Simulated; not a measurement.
A: AgI (wurtzite), a = b = 4.685 Å, c = 7.662 Å, α = β = 90.00°, γ = 120.00°
B: CoPdO$_{2}$ (delafossite type, space group R-3m), a = b = 2.8619 Å, c = 17.8341 Å, α = β = 90.00°, γ = 120.00°
C: MoP (WC type, space group P-6m2), a = 3.241 Å, b = 3.241 Å, c = 3.195 Å, α = 90.00°, β = 90.00°, γ = 120.00°

Scan: energy over volume and axial ratio (atoms clamped). One method and one kind of scan serve all of them; meshes and ranges differ. All were relaxed with their symmetry unable to fall. CoPdO2 is run without spin polarisation and with no Hubbard U. CoPdO2 is the known metallic delafossite usually written PdCoO2. MoP is run without spin polarisation. Spin-orbit coupling is left out.

**Question.** Order them by modulus against c/a change at fixed volume, (3/4V)·∂²E/∂(ln c/a)² (fitted) (lowest first) at the level PBE (plane waves to 420 eV, PAW, scalar-relativistic).

**Answer.** A (20 GPa), C (136 GPa), B (170 GPa)

(A scan under strain: stresses follow from slopes of the energy per volume, elastic moduli from its curvatures.)
